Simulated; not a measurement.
HfTc:
```cif
data_HfTc
_chemical_formula_sum 'Hf1 Tc1'
_space_group_name_H-M_alt 'P 1'
_space_group_IT_number 1
_cell_length_a 3.26682
_cell_length_b 3.26682
_cell_length_c 3.26682
_cell_angle_alpha 90.000
_cell_angle_beta 90.000
_cell_angle_gamma 90.000
loop_
_space_group_symop_operation_xyz
  'x, y, z'
loop_
_atom_site_label
_atom_site_type_symbol
_atom_site_fract_x
_atom_site_fract_y
_atom_site_fract_z
_atom_site_occupancy
Hf1 Hf 0.00000 0.00000 0.00000 1
Tc1 Tc 0.50000 0.50000 0.50000 1
```

Relaxed with DFT-PBE with PAW potentials. Indices refer to the conventional cell of Pm-3m, a = b = c = 3.267 Å, α = β = γ = 90.00°.

Question: Simulate the powder diffraction pattern (Fe Kα, λ = 1.93735 Å; lines above 1 %) up to 2θ = 90°.

Answer: Simulated powder pattern, Fe Kα, λ = 1.93735 Å (kinematic, ideal powder, no thermal factors, no anomalous dispersion; the 30 strongest lines at most, above 1 %, up to 2θ = 90°):

```
2θ (°)  d (Å)  I/Imax (%)    hkl
------  -----  ----------  -----
34.50   3.267         9.9  (100)
49.59   2.310         100  (110)
61.81   1.886         3.1  (111)
72.75   1.633          17  (200)
83.06   1.461         4.6  (210)
```

The workflow started from a Materials Project entry (that database holds measured and hypothetical structures alike); the Crystallography Open Database files this formula in space group No. 221, but the cells were not matched. Whether it is the stable phase at ambient conditions was not checked. The cell was relaxed with PBE under the symmetry of its start; its stability against distortions is not shown here. The run is not spin-polarised. Scalar-relativistic: spin–orbit coupling is off unless named, which matters more the heavier the elements.

Potentials: the later of the program's two PAW sets.
